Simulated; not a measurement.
InAs:
```cif
data_As2In2
_chemical_formula_sum 'In2 As2'
_space_group_name_H-M_alt 'P63mc'
_space_group_IT_number 186
_space_group_name_Hall 'P 6c -2c'
_cell_length_a 4.31182
_cell_length_b 4.31182
_cell_length_c 7.07641
_cell_angle_alpha 90.000
_cell_angle_beta 90.000
_cell_angle_gamma 120.000
loop_
_atom_site_label
_atom_site_type_symbol
_atom_site_symmetry_multiplicity
_atom_site_Wyckoff_symbol
_atom_site_fract_x
_atom_site_fract_y
_atom_site_fract_z
_atom_site_occupancy
In1 In 2 b 0.33333 0.66667 0.49992 1
As1 As 2 b 0.33333 0.66667 0.12528 1
```

This is the HSE06-relaxed structure.

Question: All from the unnamed program at the HSE06 level (PAW), unless another level is named. Estimate the band gap.

Answer: 0.40 eV (direct).

Question: Next, the valence-band maximum?

Answer: at Γ.

Space group P6_3mc (wurtzite). A made-up cell: these elements were put on the sites of a structure type; the Crystallography Open Database copy checked does not list it. It is not the phase usual at ambient conditions (space group No. 216). The HSE06 relaxation kept the symmetry of its start; its stability against distortions is not shown here. The hybrid was solved on a coarse mesh, the path and, where they were found, the r²SCAN edge points; its band edges are the extreme levels among these. Scalar-relativistic: spin–orbit coupling is off unless named, which matters more the heavier the elements.

Potentials: the later of the program's two PAW sets.
